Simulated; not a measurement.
Cr₂N:
```
CELL_PARAMETERS angstrom
      2.80260     0.00000     0.00000
     -1.40130     2.42713     0.00000
      0.00000     0.00000     4.17542
ATOMIC_POSITIONS crystal
  N  0.00000 0.00000 0.00000
  Cr 0.33333 0.66667 0.24669
  Cr 0.66667 0.33333 0.75331
```

Relaxed with PBEsol. Special points in fractions of this cell's reciprocal vectors: Γ (0.000, 0.000, 0.000); M (0.500, 0.000, 0.000); K (0.333, 0.333, 0.000); A (0.000, 0.000, 0.500); L (0.500, 0.000, 0.500); H (0.333, 0.333, 0.500).

### Question
List the band energies nearest the Fermi level at these points for plane-wave PAW PBEsol.

### Answer
In eV from the Fermi level; about four levels below and three above (degenerate sets whole), none deeper than 8.9 eV; points with the same levels are listed once.

```csv
k,below,above
Γ,-1.23 -1.23 -1.04 -1.04 -1.03,0.12 0.12 1.01
M,-6.46 -4.17 -2.75 -1.57,0.21 0.82 1.28
K,-6.24 -3.32 -2.81 -2.81,0.72 0.72 0.94 0.94 0.94
A,-2.16 -2.06 -1.85 -1.85,0.10 0.10 0.59 0.59
L,-3.23 -2.37 -1.70 -0.49,0.24 0.48 0.90
H,-2.10 -0.68 -0.27 -0.27,1.68 1.68 2.70
```

Space group P-3m1 (anti-CdI2 type). The cell is a constructed one: a structure type filled with these elements; neither database checked (COD, Materials Project) lists it. COD files the formula under space group No. 162, so this cell is another polymorph or a model. Whether it is the stable phase at ambient conditions was not checked. The PBEsol relaxation kept the symmetry of its start; of distortions, only those at the zone centre were tested. The workflow began spin-polarised and lost its moments.

Potentials: the earlier of the program's two PAW sets. The files were generated under PBE; for other functionals the program regenerates the frozen cores, and for LDA and PBEsol the local potential too.
